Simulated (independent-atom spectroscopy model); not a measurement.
## X-ray reflectivity of Bi₂Se₃ / GaAs

Calculated: specular X-ray reflectivity by Parratt recursion with Névot-Croce roughness and Henke factors; no beam divergence or background; θ is the grazing angle of incidence, not 2θ. Photon energy 10000 eV; layers from the top.

```
 layer  density (g/cm³)  thickness (nm)  roughness of its top (nm)
Bi₂Se₃              6.1            43.5                       0.45
  GaAs             5.32       substrate                       0.78
```

```csv
θ (°),log₁₀ R
0.07,-0.02
0.09,-0.02
0.11,-0.03
0.13,-0.03
0.15,-0.04
0.17,-0.05
0.19,-0.06
0.21,-0.08
0.23,-0.11
0.25,-0.23
0.27,-0.66
0.29,-0.89
0.31,-1.19
0.33,-1.27
0.35,-1.52
0.37,-1.63
0.39,-1.70
0.41,-1.91
0.43,-2.00
0.45,-2.03
0.47,-2.18
0.49,-2.32
0.51,-2.32
0.53,-2.40
0.55,-2.56
0.57,-2.61
0.59,-2.61
0.61,-2.72
0.63,-2.86
0.65,-2.86
0.67,-2.88
0.69,-3.01
0.71,-3.11
0.73,-3.10
0.75,-3.13
0.77,-3.25
0.79,-3.33
0.81,-3.31
0.83,-3.36
0.85,-3.48
0.87,-3.53
0.89,-3.52
0.91,-3.57
0.93,-3.68
0.95,-3.72
0.97,-3.72
0.99,-3.77
1.01,-3.87
1.03,-3.91
1.05,-3.90
```

The reflectivity stays below one half from 0.27° on. Away from its ends the grid shows no minima deeper than 0.02 in log₁₀ R, and log₁₀ R is -3.9 at 1.05°.
